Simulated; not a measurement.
A starting guess for Y₂C:

```yaml
crystal:
  lattice:
    - [3.47295, 0.00000, 0.00000]
    - [-1.73648, 3.00767, 0.00000]
    - [0.00000, 0.00000, 5.60260]
  atoms:
    - { symbol: C, position: [0.00000, 0.00000, 0.00000] }
    - { symbol: Y, position: [0.33333, 0.66667, 0.25200] }
    - { symbol: Y, position: [0.66667, 0.33333, 0.74800] }
```

Task: What pressure and largest force component does r²SCAN (plane waves, PAW) find here?

Result: 9.0 GPa and 2.21 eV/Å.

Task: Cell and atoms are relaxed under the start's symmetry. What changes?

Result: The volume grows by 19.7 % and the energy changes by -249 meV/atom; space group P-3m1. Structure at the end of this first relaxation, on a coarse k-mesh:
```yaml
crystal:
  lattice:
    - [3.59738, 0.00000, 0.00000]
    - [-1.79869, 3.11542, 0.00000]
    - [0.00000, 0.00000, 6.25150]
  atoms:
    - { symbol: C, position: [0.00000, 0.00000, 0.00000] }
    - { symbol: Y, position: [0.33333, 0.66667, 0.21620] }
    - { symbol: Y, position: [0.66667, 0.33333, 0.78380] }
```

The cell is a constructed one: a structure type filled with these elements; neither database checked (COD, Materials Project) lists it. COD files the formula under space group No. 166. Its standing as an ambient phase is unchecked. The cell was relaxed with r²SCAN under the symmetry of its start; whether a distortion lowers the energy is not shown. No spin polarisation was allowed.

Potentials: the earlier of the program's two PAW sets. The files were generated under PBE; for other functionals the program regenerates the frozen cores, and for LDA and PBEsol the local potential too.
